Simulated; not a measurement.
A run. Input:

Input:
```yaml
crystal:
  lattice:
    - [1.5758, -6.867, 0.0]
    - [1.5758, 6.867, 0.0]
    - [0.0, 0.0, 3.0443]
  atoms:
    - { symbol: Al, position: [0.69871, 0.30129, 0.25] }
    - { symbol: Al, position: [0.30129, 0.69871, 0.75] }
    - { symbol: B, position: [0.46636, 0.53364, 0.75] }
    - { symbol: B, position: [0.53364, 0.46636, 0.25] }
    - { symbol: Ru, position: [0.08953, 0.91047, 0.75] }
    - { symbol: Ru, position: [0.91047, 0.08953, 0.25] }
kpoints:
  mp_grid: { grid: [8, 8, 8] }
basis: { xc_grid: 2 }
hamiltonian:
  xc: pbesol
  pseudopotentials: { paw: { folder: ./paw }, kind: paw }
scf:
  occupations: { method: gaussian, width: 0.05 }
relax:
  f_tol: 0.02
  max_steps: 150
  cell: {}
output: { eigenvalues: true }
```

Output (shortened):

```
basis.fft_grid_basis auto: the FFT boxes are laid along the combinations [[1, 1, 0], [0, 1, 0], [0, 0, 1]] of the cell's own vectors, 3.152, 7.045 and 3.044 Å …
Pseudopotential: Al, paw, valence charge 3
Pseudopotential: B, paw, valence charge 3
Pseudopotential: Ru, paw, valence charge 16
Functional definition: PBEsol
Crystal: 6 atoms, lattice volume = 65.885 Å³
Basis set: ecut = 420 eV, 1297 PW (Γ), FFT grids on a1+a2, a2, a3, exchange–correlation on 48×96×48 points (8 copies of the dense FFT grid, shifted against one another)
Bands: 28, of which v1, the nominal top of the filled ones, is band 22 counted from 1 (21 counted from 0)
Symmetry: 8 space group operations
Space group: Cmcm (ITA 63), of the structure as read, at distance tolerance 4.0e-5 Å
k-points: 105 of 512
SCF 1 converged in 8 iterations: F = -12988.840319 eV  dr2 = 2.75e-8
relax step   1: F+E_penalty+E_count = -12988.84031850 eV  Δ(F+E_penalty+E_count) = +0.000e0 eV  max|allowed force component| = 5.469e-1 eV/Å  Δτ_max = 0.0000 Å  P = +0.782 GPa  Ω = 65.885 Å³  (8 SCF iters, dr2 threshold 1.00e-7 eV, accepted)
Crystal: 6 atoms, lattice volume = 66.145 Å³
Basis set: ecut = 420 eV, 1313 PW (Γ), FFT grids on a1+a2, a2, a3, exchange–correlation on 48×96×48 points (8 copies of the dense FFT grid, shifted against one another)
SCF 2 converged in 6 iterations: F = -12988.896939 eV  dr2 = 6.27e-9
relax step   2: F+E_penalty+E_count = -12988.89693948 eV  Δ(F+E_penalty+E_count) = -5.662e-2 eV  max|allowed force component| = 3.833e-1 eV/Å  Δτ_max = 0.0262 Å  P = -0.261 GPa  Ω = 66.145 Å³  energy of the carried Pulay correction = -2.350e-4 eV  (6 SCF …
Crystal: 6 atoms, lattice volume = 66.086 Å³
Basis set: ecut = 420 eV, 1305 PW (Γ), FFT grids on a1+a2, a2, a3, exchange–correlation on 48×96×48 points (8 copies of the dense FFT grid, shifted against one another)
SCF 3 converged in 6 iterations: F = -12988.917111 eV  dr2 = 2.96e-8
relax step   3: F+E_penalty+E_count = -12988.91711084 eV  Δ(F+E_penalty+E_count) = -2.017e-2 eV  max|allowed force component| = 1.706e-1 eV/Å  Δτ_max = 0.0236 Å  P = +0.328 GPa  Ω = 66.086 Å³  energy of the carried Pulay correction = -1.817e-4 eV  (6 SCF …
Crystal: 6 atoms, lattice volume = 66.234 Å³
SCF 4 converged in 6 iterations: F = -12988.929883 eV  dr2 = 5.15e-8
relax step   4: F+E_penalty+E_count = -12988.92988264 eV  Δ(F+E_penalty+E_count) = -1.277e-2 eV  max|allowed force component| = 1.198e-1 eV/Å  Δτ_max = 0.0232 Å  P = +0.406 GPa  Ω = 66.234 Å³  energy of the carried Pulay correction = -3.161e-4 eV  (6 SCF …
Crystal: 6 atoms, lattice volume = 66.197 Å³
Basis set: ecut = 420 eV, 1317 PW (Γ), FFT grids on a1+a2, a2, a3, exchange–correlation on 48×96×48 points (8 copies of the dense FFT grid, shifted against one another)
SCF 5 converged in 6 iterations: F = -12988.939292 eV  dr2 = 1.32e-8
relax step   5: F+E_penalty+E_count = -12988.93929190 eV  Δ(F+E_penalty+E_count) = -9.409e-3 eV  max|allowed force component| = 5.324e-1 eV/Å  Δτ_max = 0.0336 Å  P = +1.515 GPa  Ω = 66.197 Å³  energy of the carried Pulay correction = -2.821e-4 eV  (6 SCF …
Crystal: 6 atoms, lattice volume = 66.505 Å³
Basis set: ecut = 420 eV, 1325 PW (Γ), FFT grids on a1+a2, a2, a3, exchange–correlation on 48×96×48 points (8 copies of the dense FFT grid, shifted against one another)
SCF 6 converged in 6 iterations: F = -12988.955145 eV  dr2 = 6.82e-9
relax step   6: F+E_penalty+E_count = -12988.95514455 eV  Δ(F+E_penalty+E_count) = -1.585e-2 eV  max|allowed force component| = 3.886e-1 eV/Å  Δτ_max = 0.0108 Å  P = -0.268 GPa  Ω = 66.505 Å³  energy of the carried Pulay correction = -5.598e-4 eV  (6 SCF …
Crystal: 6 atoms, lattice volume = 66.304 Å³
Basis set: ecut = 420 eV, 1309 PW (Γ), FFT grids on a1+a2, a2, a3, exchange–correlation on 48×96×48 points (8 copies of the dense FFT grid, shifted against one another)
SCF 7 converged in 6 iterations: F = -12989.002837 eV  dr2 = 1.09e-8
relax step   7: F+E_penalty+E_count = -12989.00283741 eV  Δ(F+E_penalty+E_count) = -4.769e-2 eV  max|allowed force component| = 3.472e-1 eV/Å  Δτ_max = 0.0173 Å  P = -1.054 GPa  Ω = 66.304 Å³  energy of the carried Pulay correction = -3.791e-4 eV  (6 SCF …
Crystal: 6 atoms, lattice volume = 65.831 Å³
Basis set: ecut = 420 eV, 1285 PW (Γ), FFT grids on a1+a2, a2, a3, exchange–correlation on 48×96×48 points (8 copies of the dense FFT grid, shifted against one another)
the search or the solves at the SCF's close seem to have found levels that the self-consistency loop had missed (the run counts 1) …
SCF 8 converged in 6 iterations: F = -12989.034946 eV  dr2 = 8.23e-9
relax step   8: F+E_penalty+E_count = -12989.03494624 eV  Δ(F+E_penalty+E_count) = -3.211e-2 eV  max|allowed force component| = 3.566e-1 eV/Å  Δτ_max = 0.0216 Å  P = -0.684 GPa  Ω = 65.831 Å³  energy of the carried Pulay correction = +4.923e-5 eV  (6 SCF …
Crystal: 6 atoms, lattice volume = 65.905 Å³
SCF 9 converged in 6 iterations: F = -12989.055972 eV  dr2 = 1.83e-8
relax step   9: F+E_penalty+E_count = -12989.05597188 eV  Δ(F+E_penalty+E_count) = -2.103e-2 eV  max|allowed force component| = 8.865e-2 eV/Å  Δτ_max = 0.0299 Å  P = -0.972 GPa  Ω = 65.905 Å³  energy of the carried Pulay correction = -1.829e-5 eV  (6 SCF …
Crystal: 6 atoms, lattice volume = 65.579 Å³
SCF 10 converged in 6 iterations: F = -12989.060250 eV  dr2 = 3.15e-9
relax step  10: F+E_penalty+E_count = -12989.06025049 eV  Δ(F+E_penalty+E_count) = -4.279e-3 eV  max|allowed force component| = 9.777e-2 eV/Å  Δτ_max = 0.0064 Å  P = +0.219 GPa  Ω = 65.579 Å³  energy of the carried Pulay correction = +2.784e-4 eV  (6 SCF …
Crystal: 6 atoms, lattice volume = 65.583 Å³
the search or the solves at the SCF's close seem to have found levels that the self-consistency loop had missed (the run counts 1) …
SCF 11 converged in 6 iterations: F = -12989.060871 eV  dr2 = 4.54e-10
relax step  11: F+E_penalty+E_count = -12989.06087122 eV  Δ(F+E_penalty+E_count) = -6.207e-4 eV  max|allowed force component| = 3.018e-2 eV/Å  Δτ_max = 0.0055 Å  P = +0.033 GPa  Ω = 65.583 Å³  energy of the carried Pulay correction = +2.747e-4 eV  (6 SCF …
Crystal: 6 atoms, lattice volume = 65.626 Å³
SCF 12 converged in 6 iterations: F = -12989.061005 eV  dr2 = 1.03e-10
relax step  12: F+E_penalty+E_count = -12989.06100547 eV  Δ(F+E_penalty+E_count) = -1.342e-4 eV  max|allowed force component| = 2.496e-2 eV/Å  Δτ_max = 0.0013 Å  P = -0.134 GPa  Ω = 65.626 Å³  energy of the carried Pulay correction = +2.348e-4 eV  (6 SCF …
Crystal: 6 atoms, lattice volume = 65.565 Å³
Basis set: ecut = 420 eV, 1301 PW (Γ), FFT grids on a1+a2, a2, a3, exchange–correlation on 48×96×48 points (8 copies of the dense FFT grid, shifted against one another)
SCF 13 converged in 6 iterations: F = -12989.061100 eV  dr2 = 6.86e-11
relax step  13: F+E_penalty+E_count = -12989.06110046 eV  Δ(F+E_penalty+E_count) = -9.499e-5 eV  max|allowed force component| = 4.533e-3 eV/Å  Δτ_max = 0.0018 Å  P = +0.105 GPa  Ω = 65.565 Å³  energy of the carried Pulay correction = +2.905e-4 eV  (6 SCF …
Crystal: 6 atoms, lattice volume = 65.598 Å³
SCF 14 converged in 6 iterations: F = -12989.061084 eV  dr2 = 1.20e-11
relax step  14: F+E_penalty+E_count = -12989.06108375 eV  Δ(F+E_penalty+E_count) = +1.672e-5 eV  max|allowed force component| = 2.441e-3 eV/Å  Δτ_max = 0.0004 Å  P = -0.013 GPa  Ω = 65.598 Å³  energy of the carried Pulay correction = +2.609e-4 eV  (6 SCF …
Crystal: 6 atoms, lattice volume = 65.598 Å³
Basis set: ecut = 420 eV, 1305 PW (Γ), FFT grids on a1+a2, a2, a3, exchange–correlation on 40×96×48 points (8 copies of the dense FFT grid, shifted against one another)
SCF 15 converged in 6 iterations: F = -12989.070382 eV  dr2 = 5.93e-12
relax step  15: F+E_penalty+E_count = -12989.07038151 eV  Δ(F+E_penalty+E_count) = -9.298e-3 eV  max|allowed force component| = 3.093e-3 eV/Å  Δτ_max = 0.0000 Å  P = +0.170 GPa  Ω = 65.598 Å³  stress off target by 5.60e-1 GPa  SCF on the basis re-selected at …
Crystal: 6 atoms, lattice volume = 65.638 Å³
SCF 16 converged in 6 iterations: F = -12989.070734 eV  dr2 = 8.21e-11
relax step  16: F+E_penalty+E_count = -12989.07073390 eV  Δ(F+E_penalty+E_count) = -3.524e-4 eV  max|allowed force component| = 3.259e-3 eV/Å  Δτ_max = 0.0007 Å  P = +0.025 GPa  Ω = 65.638 Å³  energy of the carried Pulay correction = -2.977e-5 eV  (6 SCF …
Crystal: 6 atoms, lattice volume = 65.646 Å³
SCF 17 converged in 6 iterations: F = -12989.070730 eV  dr2 = 4.73e-12
relax step  17: F+E_penalty+E_count = -12989.07072975 eV  Δ(F+E_penalty+E_count) = +4.155e-6 eV  max|allowed force component| = 9.792e-4 eV/Å  Δτ_max = 0.0003 Å  P = +0.002 GPa  Ω = 65.646 Å³  energy of the carried Pulay correction = -3.756e-5 eV  (6 SCF …
Crystal: 6 atoms, lattice volume = 65.646 Å³
SCF 18 converged in 8 iterations: F = -12989.070760 eV  dr2 = 2.41e-15
relax step  18: F+E_penalty+E_count = -12989.07075991 eV  Δ(F+E_penalty+E_count) = -3.016e-5 eV  max|allowed force component| = 9.860e-4 eV/Å  Δτ_max = 0.0000 Å  P = +0.003 GPa  Ω = 65.646 Å³  stress off target by 8.84e-3 GPa  SCF on the basis re-selected at …
SCF converged after 8 iterations
Stability not checked: this state was not tested for a lower state beside it, because too few of the mixer's solves of this state at the end of the SCF gave a …
Free energy (F): -12989.070760 eV
Harris-Foulkes:  -12989.070760 eV  (|F-HF|=1.82e-12)
Internal energy: -12989.068135 eV  (E = F + TS)
E sigma→0 (E₀):  -12989.069447 eV
Entropy (-TS):   -0.002625 eV (-0.437 meV/atom)
Fermi energy:    16.610559 eV
--- Per-component energies (eV) ---
  E_band       = -221.466752
  E_kinetic    = 1075.566871
  E_local      = -4398.161732  (includes V_loc(G=0)·N_el)
  E_nonlocal   = 869.122888
  E_hartree    = 1696.621403
  E_xc         = -482.446599
  E_vxc        = -570.324494  (∫ρ·V_xc dr)
  E_paw        = -7947.111844  (= ΣΔE_a)
  E_vpaw       = -590.914371  (= ΣTr[D̂ρ^β])
  E_aug_tail   = 0.001279  (compensation charges beyond the density's cutoff)
  E_ewald      = -3803.234692
  E_core_change = 0.574293  (= ΣΔE_core)
  E_smearing   = -0.002625  (= −TS)
  E_closure    = 0.000000  (closes the sum)
  Σ components = -12989.070760   (vs F -12989.070760, Δ=0.00e0)
--- Forces (eV/Å), atoms counted from 1 ---
  atom   1  Al     0.00000000    -0.00098604     0.00000000
  atom   2  Al     0.00000000     0.00098604     0.00000000
  atom   3  B      0.00000000    -0.00001583     0.00000000
  atom   4  B      0.00000000     0.00001583     0.00000000
  atom   5  Ru     0.00000000     0.00053996     0.00000000
  atom   6  Ru     0.00000000    -0.00053996     0.00000000
  max |Σ_I F_I| component: 2.79e-17 eV/Å
--- Stress (GPa, compression-positive) ---
       -0.005975       0.000000       0.000000
        0.000000       0.006712       0.000000
        0.000000       0.000000       0.008837
  P = ⅓ Tr σ = 0.0032 GPa (0.032 kbar)
--- Band table (eV; the first three rows and the last of 105) ---
  k-point 0: bands = ["-56.5025", "-56.4906", "-26.6782", "-26.5878", "-26.5710", "-26.5589", "-26.4026", "-26.3610", "3.1797", "6.6092", "6.8097", "10.3793", "11.1112", "11.2218", "11.6586", "12.7163", "12.9622", "14.6633", "14.6925", "14.8833", "15.0238", …
  k-point 1: bands = ["-56.5016", "-56.4907", "-26.6738", "-26.5865", "-26.5709", "-26.5645", "-26.4081", "-26.3706", "3.3671", "6.7467", "7.0333", "9.5211", "11.3105", "11.5084", "11.6616", "12.7397", "13.0770", "14.3142", "14.5362", "14.6790", "15.1201", …
  k-point 2: bands = ["-56.4993", "-56.4909", "-26.6617", "-26.5831", "-26.5800", "-26.5711", "-26.4206", "-26.3939", "3.9082", "7.1563", "7.6366", "8.3063", "11.2007", "11.4174", "11.6890", "12.7950", "13.0467", "13.9584", "14.1847", "14.7228", "14.9406", …
  k-point 104: bands = ["-56.4937", "-56.4937", "-26.6241", "-26.6241", "-26.5748", "-26.5748", "-26.4315", "-26.4315", "5.8675", "5.8675", "8.1780", "8.1780", "10.8891", "10.8891", "12.2636", "12.2636", "13.0853", "13.0853", "14.8944", "14.8944", "14.9179", …
--- Relaxed structure (16 steps of the walk, 16 accepted, 2 SCFs on fresh bases) ---
  F+E_penalty+E_count = -12989.07075991 eV   max|allowed force component| = 9.860e-4 eV/Å   (the final SCF, on the basis selected at the relaxed cell)
  cell:  # Å, volume = 65.6461 Å³
    - [1.429198144280536, -6.7877439697889415, 0.0]
    - [1.429198144280536, 6.7877439697889415, 0.0]
    - [0.0, 0.0, 3.3834598861575036]
  atoms:
    - { symbol: Al, position: [0.6961170643290716, 0.3038829356709284, 0.25] }
    - { symbol: Al, position: [0.3038829356709284, 0.6961170643290716, 0.75] }
    - { symbol: B, position: [0.4696184289393614, 0.5303815710606385, 0.75] }
    - { symbol: B, position: [0.5303815710606385, 0.4696184289393614, 0.25] }
    - { symbol: Ru, position: [0.09435980391567544, 0.9056401960843244, 0.75] }
    - { symbol: Ru, position: [0.9056401960843244, 0.09435980391567544, 0.25] }
```

Cost: around 6 core-minutes (rough) on shared cores.

The start of the workflow was typed in or built on a structure type; neither database checked (COD, Materials Project) lists it. Whether it is the stable phase at ambient conditions was not checked. Symmetry was held in the PBEsol relaxation; its stability against distortions is not shown here. The run is not spin-polarised. Scalar-relativistic: spin–orbit coupling is off unless named, which matters more the heavier the elements.

Potentials: the earlier of the program's two PAW sets. The files were generated under PBE; for other functionals the program regenerates the frozen cores, and for LDA and PBEsol the local potential too.

The program is a plane-wave DFT code.
